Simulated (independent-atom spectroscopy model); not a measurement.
Monte Carlo simulation with 6000 electron tracks, free-atom Dirac elastic cross sections and the Joy-Luo stopping power; no straggling, secondaries or channelling. Densities come from database cells, mostly DFT-relaxed, and some compounds are hypothetical. Beam energy 10 keV, normal incidence.

Q: Order these materials by depth holding 99 % of tracks (nm), smallest first.
A. MnH₆N₂Cl₂ (2.019 g/cm³)
B. K₂H₄Pt (3.656 g/cm³)
C. TbCu₂Ge₂ (8.593 g/cm³)
D. SmC₂ (6.395 g/cm³)
E. CeBRh₃ (10.481 g/cm³)

A: E (300), C (360), D (500), B (890), A (1300).

Timing: 5 timed runs behind this (inputs of 3 to 14 atoms) took 0.51 to 1.6 s of wall time each (median 0.88 s), on one thread of Intel Xeon at 2.6 GHz (Ice Lake). The hosts were shared with other jobs, which can slow a run.
